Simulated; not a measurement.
NaCuSe:
```yaml
crystal:
  lattice:
    - [4.09939, 0.00000, 0.00000]
    - [0.00000, 4.09939, 0.00000]
    - [0.00000, 0.00000, 6.89753]
  atoms:
    - { symbol: Na, position: [0.50000, 0.00000, 0.16309] }
    - { symbol: Na, position: [0.00000, 0.50000, 0.83691] }
    - { symbol: Cu, position: [0.00000, 0.00000, 0.50000] }
    - { symbol: Cu, position: [0.50000, 0.50000, 0.50000] }
    - { symbol: Se, position: [0.50000, 0.00000, 0.72169] }
    - { symbol: Se, position: [0.00000, 0.50000, 0.27831] }
```

Relaxed with PBE. Plane-wave PAW PBE gives no gap.

**Question.** What gap does HSE06 give on the same cell (PAW)?

**Answer.** 1.15 eV. The hybrid was solved on a coarser mesh and at special points; its gap is the smallest among all of these. On such a mesh it can open a false gap in a semimetal.

```json
[
 {"k": "Γ", "v1 PBE": "0.00", "c1 PBE": "0.00", "v1 HSE06": "0.00", "c1 HSE06": "1.15"},
 {"k": "Z", "v1 PBE": "-0.15", "c1 PBE": "1.95", "v1 HSE06": "…", "c1 HSE06": "…"},
 {"k": "M", "v1 PBE": "-1.17", "c1 PBE": "2.32", "v1 HSE06": "…", "c1 HSE06": "…"},
 {"k": "A", "v1 PBE": "-1.12", "c1 PBE": "3.45", "v1 HSE06": "…", "c1 HSE06": "…"},
 {"k": "R", "v1 PBE": "-0.47", "c1 PBE": "1.48", "v1 HSE06": "…", "c1 HSE06": "…"},
 {"k": "X", "v1 PBE": "-0.48", "c1 PBE": "2.83", "v1 HSE06": "-0.59", "c1 HSE06": "4.19"}
]
```

**Question.** Top valence (v1) and lowest conduction level (c1) in eV from each method's valence maximum (which need not be a listed point): supply the withheld HSE06 values.

**Answer.** 
- A, v1 HSE06: -1.70
- A, c1 HSE06: 4.53
- M, v1 HSE06: -1.77
- M, c1 HSE06: 3.41
- Z, v1 HSE06: -0.17
- Z, c1 HSE06: 3.19
- R, v1 HSE06: -0.58
- R, c1 HSE06: 2.66

Cost on shared cores: the PBE run (SCF on a 10×10×6 mesh, then bands and DOS) very roughly 3 core-minutes, the HSE06 run (SCF on 4×4×3, then a few points) very roughly 5 core-minutes; the tasks are unlike.

Space group P4/nmm. The workflow started from a Materials Project entry (that database holds measured and hypothetical structures alike); the Crystallography Open Database files this formula in space group No. 129, but the cells were not matched. Whether it is the stable phase at ambient conditions was not checked. The cell was relaxed with PBE under the symmetry of its start; of distortions, only those at the zone centre were tested. The run is not spin-polarised. Spin–orbit coupling is left out wherever it is not named.

Potentials: the later of the program's two PAW sets.
